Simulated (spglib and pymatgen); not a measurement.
Film: CaCl2, P4₂/mnm (No. 136), a = b = 6.4052 Å, c = 4.1843 Å, α = β = γ = 90.00°.

Substrate: ZnO, P6₃mc (No. 186), a = b = 3.2373 Å, c = 5.2221 Å, α = β = 90.00°, γ = 120.00°; face (100).

Question: Find a small coincidence cell for low-index faces of CaCl2 on ZnO (100), and its misfit.

Answer: One answer among several that fit: lattice matching after Zur and McGill, cells up to 250 Å², about 3 % in length and 1 % in angle, strain as put on the film; geometry alone, chemistry at the interface ignored.

```tsv
film face	film meshes	substrate meshes	area (Å²)	side 1 (Å)	side 2 (Å)	angle (°)	strain 1 (%)	strain 2 (%)
(001)	4	10	169.1	6.47	26.11	90.0	+1.1	+1.9
(100)	5	8	135.2	6.47	20.89	90.0	+1.1	-0.2
(110)	none	–	–	–	–	–	–	–
(101)	2	6	101.4	6.47	15.67	90.0	+1.1	+2.4
```

ZnO: Structure: Materials Project mp-2133, relaxed with DFT.

The structure is the DFT-relaxed one (GGA, GGA+U or r2SCAN) of Materials Project entry mp-22904. By spglib and pymatgen, symprec 0.01 Å.
